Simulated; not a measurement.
AlN (rock salt, Fm-3m), the unnamed program at the PBEsol level (PAW): ε∞ = 5.17, cell volume 16.55 Å³. Infrared-active transverse modes:

```
ω_TO (cm⁻¹)  oscillator strength S_xx (e²/amu)
-----------  ---------------------------------
463.0                                   0.9564
```

Compute the static dielectric constant.

Each mode adds (4.921e7/V) S/ω²: 13.26. So ε0 = 18.4.

What LO frequency does the Lyddane–Sachs–Teller relation give?

ω_LO = ω_TO √(ε0/ε∞) = 874 cm⁻¹.

This is a known high-pressure phase of the composition, computed here at zero pressure and temperature. The PBEsol relaxation kept the symmetry of its start; phonons on a q-mesh show no instability.

Potentials: the later of the program's two PAW sets.
